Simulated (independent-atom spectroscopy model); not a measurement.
Electron backscattering and penetration of YbNi

Material: YbNi, density 9.699 g/cm³ (from a DFT-relaxed cell). Simulated by single-scattering Monte Carlo in a thick homogeneous target (6000 tracks per energy, so values carry statistical noise): Dirac partial-wave elastic cross sections of free atoms and continuous slowing down by the Joy-Luo formula, without straggling or secondary electrons. Tracks are followed down to 3 % of the beam energy or 100 eV, whichever is larger.

Beam tilt 0° from the normal.

```
beam (keV)  backscatter coefficient  mean exit energy / beam energy  depth holding 99 % of tracks (nm)  median deposition depth (nm)  radius holding 90 % of exits (nm)
         3                     0.40                            0.72                                 62                            17                                 28
        20                     0.42                            0.75                                980                           290                                520
        50                     0.43                            0.76                               4300                          1300                               2300
```

Run: 2.4 s of CPU time on 1 thread of Intel(R) Xeon(R) Processor @ 2.60GHz (shared host), peak memory 0.87 GiB.
